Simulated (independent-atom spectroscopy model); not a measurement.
## Angle-resolved photoemission from 4.3 nm Al₂O₃ on Si

Simulated: angle-resolved photoelectron peak ratio of a uniform film on a substrate, with effective attenuation lengths from TPP-2M inelastic mean free paths (nominal band gaps) corrected for elastic scattering by the single-scattering albedo, Dirac-Hartree-Slater cross sections, magic-angle geometry in the dipole approximation. Angles are from the surface normal. Film Al₂O₃ (3.77 g/cm³) on Si (2.33 g/cm³), photon energy 1486.7 eV, peaks O 1s (film) and Si 2s (substrate).

Attenuation lengths: 2.09 nm for the film peak in the film, 2.80 nm for the substrate peak in the film and 2.75 nm in the substrate.

The ratio is R = R∞·[1 − exp(−d/(L_f cos θ))]/exp(−d/(L_s cos θ)), with L_f and L_s the first two lengths and R∞ = 3.105 the ratio of the bulk signals, which holds the third.

```csv
emission angle (°),film/substrate ratio
0,12.5
10,12.9
20,14.1
30,16.5
40,21.4
45,25.7
50,32.4
55,43.7
```
